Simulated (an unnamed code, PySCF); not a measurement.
Question: A design asks for highest occupied level -9 to -6.5 eV (PBE/def2-TZVPD, PySCF); atomisation energy 290 to 450 kcal/mol (CCSD(T)/CBS(cc-pV(Q+d)Z,cc-pV(5+d)Z) + [CCSDT(Q) - CCSD(T)]/cc-pV(D+d)Z + core + X2C, the unnamed code); dipole moment 1.2 to 1.7 D (PBE/def2-TZVPD, PySCF). Which of the computed substances qualify?

Answer: This is not unique; one that fits is 

| substance | highest occupied level | atomisation energy | dipole moment | conditions |
|---|---|---|---|---|
| CH2Cl2 (SMILES ClCCl) | -7.33 eV | 372.2 kcal/mol | 1.57 D | gas phase, geometry PBE0-D3(BJ)/def2-TZVP; electronic, to ground-state atoms. No spin-orbit coupling |
| F2OS (SMILES O=S(F)F) | -8.31 eV | 311.1 kcal/mol | 1.48 D | gas phase, geometry B3LYP-D3(BJ)/def2-TZVP; electronic, to ground-state atoms. No spin-orbit coupling |

Stability and synthesis are not judged here.
